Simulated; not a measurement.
SiH2Cl2 on a (110) slab of CdS (F-43m (No. 216)), 4 planes, outer planes CdS (top) and CdS (bottom), 1 a cell of 48.4 Å², relaxed and still whole (its atoms last):

```xyz
21
Lattice="8.2751 0.0000 0.0000 0.0000 5.8514 0.0000 0.0000 0.0000 27.5212" Properties=species:S:1:pos:R:3 pbc="T T T"
Cd    2.0688    2.9257    8.0000
Cd    6.2063    2.9257    8.0000
S     4.1375    1.4628    8.0000
S     0.0000    1.4628    8.0000
Cd    4.1375    0.0000   10.0688
Cd    0.0000    0.0000   10.0688
S     6.2063    4.3885   10.0688
S     2.0688    4.3885   10.0688
Cd    6.2226    2.9693   12.2375
Cd    2.0500    2.9302   12.1937
S    -0.0120    1.4647   12.1482
S     4.1466    1.4920   12.1400
Cd   -0.0288   -0.2921   13.9244
Cd    4.1649   -0.3544   13.8045
S     2.0677    4.2925   14.3163
S     6.1992    4.2593   14.4173
Cl    8.6175    1.6764   16.1215
Si   10.6693    1.8954   16.4104
Cl   11.2783    0.3711   17.6649
H    11.3767    1.6682   15.1247
H    10.9165    3.1757   17.1020
```

Theory: DFT PBE+D3(BJ), scalar-relativistic, plane waves, PAW. Settings: cutoff 420 eV, Γ-centred mesh 2×3×1 on the computed 21-atom cell, Gaussian smearing of 0.05 eV; no spin polarisation. A dipole correction removes the field between periodic images along c.

It binds with 0.65 eV a molecule against the clean slab and the free molecule (no zero-point or thermal terms); its shortest contact is H–Cd 2.64 Å. Take first-order desorption with no barrier to adsorption, no reaction on the face and an assumed prefactor of 10^13 s⁻¹.

**Question.** How long does a molecule stay at 300 K?

**Answer.** τ = ν⁻¹·exp(E/k_BT) with k_BT = 0.0259 eV: E/k_BT = 25.1, so τ ≈ 8×10^-3 s. At about one hit a site a second (10⁻⁶ mbar) the coverage is near τ × 1 s⁻¹, so a layer needs roughly 1×10^-4 mbar.

**Question.** Where does its peak lie in a desorption experiment heated at 2 K/s?

**Answer.** The peak obeys E/(k_B·T_p²) = (ν/β)·exp(−E/k_BT_p). Solving gives T_p ≈ 241 K (E/k_BT_p = 31.3). An error of 0.1 eV in E moves it by about 37 K, and larger molecules have larger prefactors, which lowers it.

**Question.** Is this physisorption or chemisorption?

**Answer.** The tightest contact, Cl–Cd 2.97 Å, is 1.21 times the sum of covalent radii, and deformation and lateral interaction add up to +0.01 eV; about 0.01 e cross the plane between them. It lies between the two: closer or more distorted than a van der Waals contact, longer than a covalent bond.

The clean reference is an ideal cut relaxed in this small cell. Real faces with dangling bonds reconstruct or are passivated, and a lower clean face would weaken the binding, shorten τ and lower T_p.

The molecule may also break up before it leaves, which wasn't tried.

The reference crystal is the zinc-blende form of CdS, which isn't its usual structure.

Wall time of the runs, where recorded: PBE+D3(BJ) cell relaxation (2 atoms), 2.3 s; PBE+D3(BJ) single point (3 runs, 5 to 21 atoms), 2.4 to 17 s each; PBE+D3(BJ) relaxation (5 runs, 5 to 21 atoms), 11 s to 11 min each. They ran on 4 threads of various AMD EPYC, Arm Neoverse and Intel Xeon processors. Launch command of the longest: `dft run input.yaml --threads 4 --pin off --max-ram 12288MiB --backend cpu --events-out ev --progress --plain --runs-dir out`. Each time covers all that its run computed. The hosts were shared, and the program was a development build.
